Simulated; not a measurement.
# Zone-centre modes in CsRb$_{2}$AlF$_{6}$

Method: DFT PBE, scalar-relativistic, plane waves, PAW. Cutoff 420 eV, Γ-centred 4×4×4 k-points, Gaussian smearing of 0.05 eV. No spin polarisation.

The undisturbed cell (relaxed at this level; it needn't be the usual structure):

```
CELL_PARAMETERS angstrom
0.00000 4.64596 4.64596
4.64596 0.00000 4.64596
4.64596 4.64596 0.00000
ATOMIC_POSITIONS crystal
Cs 0.50000 0.50000 0.50000
Rb 0.75000 0.75000 0.75000
Rb 0.25000 0.25000 0.25000
Al 0.00000 0.00000 0.00000
F 0.80187 0.19814 0.19814
F 0.19814 0.19814 0.80187
F 0.19814 0.80187 0.80187
F 0.19814 0.80187 0.19814
F 0.80187 0.19814 0.80187
F 0.80187 0.80187 0.19814
```

Harmonic modes by finite displacements of 0.02 Å, without the LO–TO term.

Problem. At this geometry, is the structure stable against these modes?

Solution. No: 3 modes are unstable, the strongest at 81i cm⁻¹.

Problem. List the wavenumbers in cm⁻¹.

Solution. 81i, 81i, 81i, 0, 0, 0, 25, 25, 25, 43, 43, 43, 102, 102, 102, 163, 163, 163, 281, 281, 281, 366, 366, 366, 367, 367, 520, 530, 530, 530.

Cost: 1 run of about 1.4 core-minutes, on Intel Xeon Platinum 8375C (Ice Lake) (shared hosts).